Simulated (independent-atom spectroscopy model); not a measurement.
**X-ray reflectivity of Fe / SrTiO₃**

Calculated: specular X-ray reflectivity by Parratt recursion with Névot-Croce roughness and Henke factors; no beam divergence or background; θ is the grazing angle of incidence, not 2θ. Photon energy 10000 eV; layers from the top.

```
 layer  density (g/cm³)  thickness (nm)  roughness of its top (nm)
    Fe             7.81            21.4                       0.74
SrTiO₃             5.12       substrate                       0.39
```

```csv
θ (°),log₁₀ R
0.09,-0.02
0.13,-0.04
0.17,-0.05
0.21,-0.07
0.25,-0.10
0.29,-0.18
0.33,-0.54
0.37,-1.15
0.41,-1.21
0.45,-1.91
0.49,-1.85
0.53,-1.86
0.57,-2.42
0.61,-2.65
0.65,-2.38
0.69,-2.62
0.73,-3.35
0.77,-3.07
0.81,-2.90
0.85,-3.26
0.89,-4.09
0.93,-3.52
0.97,-3.39
1.01,-3.82
1.05,-4.83
1.09,-3.97
1.13,-3.85
1.17,-4.31
1.21,-5.74
1.25,-4.41
1.29,-4.28
1.33,-4.74
1.37,-7.01
1.41,-4.85
1.45,-4.69
1.49,-5.10
1.53,-6.50
1.57,-5.27
1.61,-5.08
1.65,-5.43
1.69,-6.28
1.73,-5.65
1.77,-5.46
1.81,-5.73
1.85,-6.29
1.89,-6.00
1.93,-5.82
1.97,-6.01
2.01,-6.40
2.05,-6.30
```

The reflectivity stays below one half from 0.33° on. Away from its ends the grid shows 11 minima deeper than 0.02 in log₁₀ R, and log₁₀ R is -6.3 at 2.05°.
